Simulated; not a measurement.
In2TeO2:
```
CELL_PARAMETERS angstrom
      3.74241     0.00000     0.00000
     -1.87120     3.24102     0.00000
      0.00000     0.00000     7.18693
ATOMIC_POSITIONS crystal
  In 0.66667 0.33333 0.80821
  In 0.33333 0.66667 0.19179
  Te 0.00000 0.00000 0.50000
  O  0.66667 0.33333 0.11918
  O  0.33333 0.66667 0.88082
```

Relaxed with PBEsol. Special points in fractions of this cell's reciprocal vectors: Γ (0.000, 0.000, 0.000); M (0.500, 0.000, 0.000); K (0.333, 0.333, 0.000); A (0.000, 0.000, 0.500); L (0.500, 0.000, 0.500); H (0.333, 0.333, 0.500).

**Question.** List the band energies nearest the Fermi level at these points for PBEsol with spin–orbit coupling in a plane-wave PAW code.

**Answer.** In eV from the Fermi level; about four levels below and three above (degenerate sets whole), none deeper than 8.9 eV; points with the same levels are listed once.

```tsv
k	below	above
Γ	-2.47 -2.47 -1.90 -1.90	0.21 0.21 0.94 0.94
M	-0.59 -0.59 -0.49 -0.49	2.42 2.42 3.58 3.58
K	-2.35 -2.35 -1.41 -1.41	1.35 1.35 1.40 1.40
A	-3.21 -3.21 -3.21 -3.21	0.15 0.15 0.75 0.75
L	-0.57 -0.57 -0.20 -0.20	2.25 2.25 3.29 3.29
H	-3.49 -3.49 -1.66 -1.66	1.34 1.34 1.39 1.39
```

Space group P-3m1. The start of the workflow was typed in or built on a structure type; neither database checked (COD, Materials Project) lists it. Whether it is the stable phase at ambient conditions was not checked. The PBEsol relaxation kept the symmetry of its start; whether a distortion lowers the energy is not shown.

Potentials: the earlier of the program's two PAW sets. The files were generated under PBE; for other functionals the program regenerates the frozen cores, and for LDA and PBEsol the local potential too.
